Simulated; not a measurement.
BC2:
```
BC2
1.0
    3.75176     0.00000     0.00000
    0.00000     3.75176     0.00000
    0.00000     0.00000    29.00000
B C
2 4
Direct
  0.00000   0.00000   0.50000
  0.50000   0.50000   0.50000
  0.12365   0.62365   0.52671
  0.87635   0.37635   0.52671
  0.62365   0.87635   0.47329
  0.37635   0.12365   0.47329
```
The layer is periodic in x and y and isolated along z.

Relaxed with PBE, without spin polarisation; magnetic states were not tried.

Task: All from PBE (plane waves, PAW), unless another level is named. Give the electronic character.

Result: metallic.

Task: Next, the work function?

Result: 6.30 eV.

Space group P-42_1m (buckled pentagonal (penta-graphene)-type). The layer was typed in or built on a layer type; whether it exists free-standing was not checked. Symmetry was held in the PBE relaxation. At this level this buckled layer is dynamically unstable (an imaginary phonon at Γ).

Potentials: the later of the program's two PAW sets.
